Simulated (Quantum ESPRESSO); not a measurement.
## Kohn-Sham bands of C (R-3m)

```xyz
4
Lattice="-1.2332 2.1359 0.0000 -2.4664 0.0000 0.0000 -1.2332 0.7120 8.2826" Properties=species:S:1:pos:R:3 pbc="T T T"
C      0.0000     0.0000    -2.1660
C      0.0000     0.0000     2.1660
C      1.2332    -0.7120    -2.1662
C     -1.2332     0.7120     2.1662
```

Structure: Materials Project mp-2516584, symmetrised, not relaxed again. COD (Crystallography Open Database) has the formula in 8 space groups, this one among them (matched by group alone). Method: PBE plane waves in Quantum ESPRESSO 7.5 (PseudoDojo norm-conserving files, 66 Ry, no spin polarisation, no spin-orbit coupling), Bloch states on a 10×10×10 mesh through Γ, Wannier90 4.0.1. Density: 14×14×14 mesh, cold smearing 0.01 Ry. The cell is built of weakly bound layers, chains or molecules, whose nearest atoms lie 3.95 Å apart. Database cells relaxed without dispersion often hold them too far apart, which can enlarge gaps and weakens couplings between them; spacing and stacking were not compared with the measured crystal. The gap is small at this level and was sampled on the meshes and a path alone.

Question: List the Kohn-Sham levels between −8 and 3.1 eV relative to the valence-band maximum at the high-symmetry points, as a band run of pw.x on that density gives them (levels within 2 meV counted together).

Answer: 
```csv
point,k (reciprocal lattice),levels (eV)
Γ,0.000 0.000 0.000,"-7.86, -7.25, -2.99 (×2), -2.99 (×2)"
T,0.000 0.000 0.500,"-7.65, -7.48, -2.99 (×2), -2.99 (×2)"
H_2,-0.328 -0.657 0.172,"-0.16, 0.00, 0.07, 0.35"
H_0,-0.343 -0.672 -0.172,"-0.16, 0.00, 0.07, 0.35"
L,0.000 -0.500 0.000,"-6.38, -6.38, -2.46, -2.14, 1.53, 1.99"
S_0,-0.336 -0.672 -0.336,"-0.09, -0.02, 0.09, 0.28"
S_2,-0.336 -0.664 0.000,"-0.09, -0.02, 0.09, 0.28"
F,-0.500 -0.500 0.000,"-6.39, -6.38, -2.39, -2.20, 1.62, 1.89"
```
